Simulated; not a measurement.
BeSe:
```
BeSe
1.0
    0.00000     2.56430     2.56430
    2.56430     0.00000     2.56430
    2.56430     2.56430     0.00000
Be Se
1 1
Cartesian
  0.00000   0.00000   0.00000
  3.84644   3.84644   3.84644
```

Relaxed with PBEsol.

Problem. Decompose the optical modes at the zone centre into irreducible representations, and say which are infrared and Raman allowed.

Solution. Point group -43m: Γ_opt = T2. Infrared: T2. Raman: T2.

Problem. Assign frequencies (DFPT, plane-wave PAW PBEsol; without the LO–TO term).

Solution. T2 509 cm⁻¹.

Space group F-43m (zinc blende). Symmetry was held in the PBEsol relaxation.

Potentials: the earlier of the program's two PAW sets. The files were generated under PBE; for other functionals the program regenerates the frozen cores, and for LDA and PBEsol the local potential too.
